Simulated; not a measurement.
A generator proposed this cell of GePd5.

```
Ge Pd
1.0
     5.64095    0.00000    0.00000
     0.00000    5.64095    0.00000
     0.00000    0.00000    3.29410
Ge Pd
1 5
Direct
  0.50000 0.50000 0.50000
  0.21025 0.21025 0.50000
  0.78975 0.78975 0.50000
  0.78975 0.21025 0.50000
  0.21025 0.78975 0.50000
  0.50000 0.50000 0.00000
```

These are results of DFT PBE, scalar-relativistic, plane waves, PAW, not measurements. Plane waves to 420 eV, a k mesh through Γ of 4×4×6 on the computed 6-atom cell and Gaussian smearing (0.10 eV); no spin polarisation.

Energies over the elements count from the elements' standard structures at the same level, with no fitted energy shifts.

Task: Estimate its pressure, forces and energy as it stands.

Result: The pressure is 87.3 GPa (the mean over three directions, positive in compression), the largest force is 1.69 eV/Å, and the energy is +3.62 eV/atom against the elements. The shortest distance is 1.65 Å.

Task: How much does it gain on relaxing, and where does it end?

Result: Relaxing gains about 2.9 eV/atom (the start's value is from the coarse mesh, so the gain is rough) in 18 ionic steps and ends at +0.72 eV/atom on the finer mesh. The symmetry stays P4/mmm (No. 123). The volume per atom grows by 53.4 %, from 17.5 to 26.8 Å³. The shortest distance goes from 1.65 Å (Ge–Pd) to 2.31 Å (Ge–Pd). The ratio c/a of the conventional cell changes by a factor of 1.37. Conventional cell: a = 5.858 Å, c = 4.687 Å. Around Ge lie 6 Pd at 2.31–2.34 Å; Pd on a site of symmetry m2m is surrounded by 1 Ge at 2.31 Å and 2 Pd at 2.59 Å; around Pd on a site of symmetry 4/mmm lie 2 Ge at 2.34 Å.

The last run used a 6×6×8 mesh (in the run's order of axes) for its 6-atom cell and Gaussian smearing of 0.10 eV. The relaxation can't lower the symmetry of the start. Symmetry constrained the relaxation, so the result can be a saddle point. Another cell of GePd5 relaxed alike, in P4/mmm, lies 0.72 eV/atom lower, so this cell isn't the stable form at this level.

Wall-clock times with 6 atoms in the input, where recorded: PBE single point (2 runs), 7 to 46 s each; PBE cell relaxation (3 runs), 1.9 to 2.6 min each. They ran on one thread of Arm Neoverse V2. Launch command: `dft run input.yaml --threads 1 --pin off --max-ram 2560MiB --backend cpu --events-out ev --progress --plain --runs-dir out`. The times give a sense of scale, and aren't a controlled comparison. The hosts were shared, and the program was a development build.
